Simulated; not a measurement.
Here is the system:

Ir:
Space group Pm-3m (No. 221); a = 2.541 Å, b = 2.541 Å, c = 2.541 Å, α = 90.00°, β = 90.00°, γ = 90.00°

| atom | site | symmetry | x | y | z |
|---|---|---|---|---|---|
| Ir | 1a | m-3m | 0.0000 | 0.0000 | 0.0000 |

This is the PBEsol-relaxed structure.

Q: All from PBEsol (plane waves, PAW), unless another level is named. Predict the density of states at the Fermi level.

A: 1.5 states/eV per atom (mean over ±0.08 eV).

Q: Next, the gap with spin–orbit coupling?

A: none (metallic).

A made-up cell: these elements were put on the sites of a structure type; neither database checked (COD, Materials Project) lists it. It is not the phase usual at ambient conditions (space group No. 225). Symmetry was held in the PBEsol relaxation; its stability against distortions is not shown here. No spin polarisation was allowed. Scalar-relativistic: spin–orbit coupling is off unless named, which matters more the heavier the elements.

Potentials: the earlier of the program's two PAW sets. The files were generated under PBE; for other functionals the program regenerates the frozen cores, and for LDA and PBEsol the local potential too.
